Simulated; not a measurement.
**ZnO₂ and its competing phases**

The calculation used DFT PBE, scalar-relativistic, plane waves, PAW. All cells share a 420 eV cutoff and Γ-centred k meshes spaced at most about 0.3 Å⁻¹ (about 0.25 or finer for metals, 2π included). Spin is collinear in cells that carry moments; the others ran without spin or lost their moments.

Energies over the elements count from the elements' standard structures at the same level (O₂ as a molecule), with no fitted energy shifts.

These are static total energies at zero pressure. The magnetic state reached may not be the lowest.

The competitors are the elements and 3 reference phases of this chemical system (from databases or known types: Zn5O12, ZnO, ZnO2), relaxed at the same level; other known phases may be missing.

The candidate was reached from: random cell.

Space group P6/mmm (No. 191). a = 2.780 Å, b = 2.780 Å, c = 6.275 Å, α = 90.00°, β = 90.00°, γ = 120.00°
```tsv
atom	site	symmetry	x	y	z
Zn	1b	6/mmm	0.0000	0.0000	0.5000
O	2e	6mm	0.0000	0.0000	0.0992
```

Question: Into what would it decompose?

Answer: Its formation energy is 0.158 eV/atom. The lowest competing mixture at this composition is this:

```
 phase       space group             source  share of atoms  ΔE_f (eV/atom)
O₂ gas                 -            element          0.3333           0.000
   ZnO  P6_3mc (No. 186)  Materials Project          0.6667          -1.424
```

The mixture lies at -0.949 eV/atom, and the candidate lies 1.11 eV/atom above it. The candidate matches no cell in the subsets of the Crystallography Open Database and the Materials Project at hand. Such a cell could exist only far from equilibrium. It holds O–O pairs (shortest 1.24 Å, as in O₂). It carries parallel moments up to 0.5 μB.
